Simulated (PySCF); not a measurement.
## Data sheet of C5H5FO (SMILES O=C1CCC=C1F)

```json
[
 {"quantity": "dipole moment", "value": "4.50 D", "level": "CAM-B3LYP/def2-TZVP, PySCF", "conditions": "[1]"},
 {"quantity": "dipole moment", "value": "4.17 D", "level": "PBE/def2-TZVP, PySCF", "conditions": "[1]"},
 {"quantity": "highest occupied level", "value": "-8.91 eV", "level": "CAM-B3LYP/def2-TZVP, PySCF", "conditions": "[1]"},
 {"quantity": "highest occupied level", "value": "-5.78 eV", "level": "PBE/def2-TZVP, PySCF", "conditions": "[1]"},
 {"quantity": "mean static polarisability", "value": "58.1 bohr³", "level": "CAM-B3LYP/def2-TZVP, PySCF", "conditions": "[1]"},
 {"quantity": "mean static polarisability", "value": "60.4 bohr³", "level": "PBE/def2-TZVP, PySCF", "conditions": "[1]"},
 {"quantity": "orbital gap", "value": "8.48 eV", "level": "CAM-B3LYP/def2-TZVP, PySCF", "conditions": "[1]"},
 {"quantity": "orbital gap", "value": "3.28 eV", "level": "PBE/def2-TZVP, PySCF", "conditions": "[1]"}
]
```

[1] gas phase, geometry PBE0-D3(BJ)/def2-SVP.

Each value carries the errors of the level beside it; levels differ from row to row.
